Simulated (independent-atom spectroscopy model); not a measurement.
**SnTePt: ion backscattering**

Material: SnTePt, density 10.454 g/cm³ (from a DFT-relaxed cell). Simulated ion backscattering from a thin film (Rutherford cross sections with L'Ecuyer screening, mean atomic weights, no energy loss or resonances); ideal resolution, and atoms about as light as the ion give no peak.

Conditions: 2 MeV ⁷Li ions, scattering angle 170°.

```
energy (keV)  assignment  relative intensity  kinematic factor  cross section (b/sr)
        1581          Sn                41.4            0.7907                  7.25
        1607          Te                44.8            0.8037                  7.84
        1734          Pt               100.0            0.8669                  17.5
```
